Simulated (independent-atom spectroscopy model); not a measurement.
KRu₄O₈: X-ray fluorescence

Material: KRu₄O₈, density 6.226 g/cm³ (from a cell in the Crystallography Open Database). Calculated with the Sherman equation for a thick sample under monochromatic light: primary fluorescence only, ideal detector. Only a fixed set of main lines is modelled (Kα, Kβ; from Sc Lℓ, Lη, Lα, Lβ1-4,6,15, Lγ1-3; from Gd Mα and Mβ, which are rough), and Siegbahn partners within 80 eV are merged at their weighted mean. Lines under 1 keV or 0.3 % are left out.

Conditions: 17.479 keV photons, incidence 60°, take-off 40° from the surface.

```tsv
energy (keV)	assignment	relative intensity	depth (μm)
2.253	Ru Lℓ	2.7	1.4
2.382	Ru Lη	0.88	1.6
2.558	Ru Lα1,2	100.0	1.9
2.683	Ru Lβ1	38.8	2.1
2.755	Ru Lβ3,4	23.6	2.3
2.763	Ru Lβ6	0.82	2.3
2.836	Ru Lβ2,15	7.1	2.5
2.965	Ru Lγ1	0.95	0.93
3.181	Ru Lγ2,3	1.4	0.82
3.313	K Kα1,2	17.3	0.79
3.590	K Kβ1,3	2.4	0.97
```

The depth is the 1/e sampling depth of each line in this geometry.

No peak is listed for O: its lines are not excited, lie outside the range or fall under the cut.
